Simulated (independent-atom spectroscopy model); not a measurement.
# RbHg₃: electron backscattering and penetration

Material: RbHg₃, density 8.646 g/cm³ (from a DFT-relaxed cell). Monte Carlo simulation with 6000 electron tracks, free-atom Dirac elastic cross sections and the Joy-Luo stopping power; no straggling, secondaries or channelling.

Beam tilt 0° from the normal.

```
beam (keV)  backscatter coefficient  mean exit energy / beam energy  depth holding 99 % of tracks (nm)  median deposition depth (nm)  radius holding 90 % of exits (nm)
         2                     0.43                            0.72                                 49                            13                                 20
        15                     0.46                            0.77                                770                           210                                370
        20                     0.47                            0.77                               1200                           340                                590
```

Run: 1.1 s of CPU time on 1 thread of Intel(R) Xeon(R) Processor @ 2.60GHz (shared host), peak memory 0.87 GiB.
